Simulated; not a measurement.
TiO2:
```
CELL_PARAMETERS angstrom
      4.53823     0.00000     0.00000
      0.00000     5.49468     0.00000
      0.00000     0.00000     4.87967
ATOMIC_POSITIONS crystal
  Ti 0.50000 0.67513 0.75000
  Ti 0.50000 0.32487 0.25000
  Ti 0.00000 0.82487 0.25000
  Ti 0.00000 0.17513 0.75000
  O  0.72841 0.61820 0.08123
  O  0.27159 0.38180 0.91877
  O  0.77159 0.88180 0.58123
  O  0.22841 0.11820 0.41877
  O  0.22841 0.88180 0.91877
  O  0.77159 0.11820 0.08123
  O  0.27159 0.61820 0.41877
  O  0.72841 0.38180 0.58123
```

Tensor components refer to the Cartesian frame of this cell.

Question: Give the high-frequency dielectric tensor and the Born effective charge tensors of the independent atoms from DFPT, plane-wave PAW PBEsol.

Answer: 
ε∞:
```
8.10  0.00  0.00
0.00  6.58  0.00
0.00  0.00  7.64
```
Z* of atom 1 (Ti), rows: field, columns: displacement, in e:
```
 6.79   0.00  -0.34
 0.00   5.43   0.00
-0.15   0.00   6.58
```
Z* of atom 5 (O), rows: field, columns: displacement, in e:
```
-3.39  -1.51  -1.59
-1.25  -2.72  -0.08
-1.38  -0.02  -3.29
```

Space group Pbcn. This is a known high-pressure phase of the composition, computed here at zero pressure and temperature. The cell was relaxed with PBEsol under the symmetry of its start; its stability against distortions is not shown here. The run is not spin-polarised.

Potentials: the earlier of the program's two PAW sets. The files were generated under PBE; for other functionals the program regenerates the frozen cores, and for LDA and PBEsol the local potential too.
